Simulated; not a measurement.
Data:

Ti4SnS8:
Space group P-3m1 (No. 164); a = b = 6.838 Å, c = 7.128 Å, α = β = 90.00°, γ = 120.00°

```csv
atom,site,symmetry,x,y,z
Ti,1a,-3m.,0.0000,0.0000,0.0000
S,6i,.m.,0.3333,0.1667,0.2048
S,2d,3m.,0.3333,0.6667,0.1974
Ti,3e,.2/m.,0.0000,0.5000,0.0000
Sn,1b,-3m.,0.0000,0.0000,0.5000
```

This is the PBE-relaxed structure.

Task: All from DFT-PBE with PAW potentials, unless another level is named. Estimate the electronic character.

Result: metallic (no gap).

Task: What about the density of states at the Fermi level?

Result: 0.50 states/eV per atom (mean over ±0.08 eV).

Task: And the formation energy from the elements (no fitted shifts)?

Result: -1.23 eV/atom.

The start of the workflow was typed in or built on a structure type; neither database checked (COD, Materials Project) lists it. Whether it is the stable phase at ambient conditions was not checked. The PBE relaxation kept the symmetry of its start; its stability against distortions is not shown here. The workflow began spin-polarised and lost its moments. The references are the lowest solids computed at this level, not always the standard phases. Scalar-relativistic: spin–orbit coupling is off unless named, which matters more the heavier the elements.

Potentials: the earlier of the program's two PAW sets.
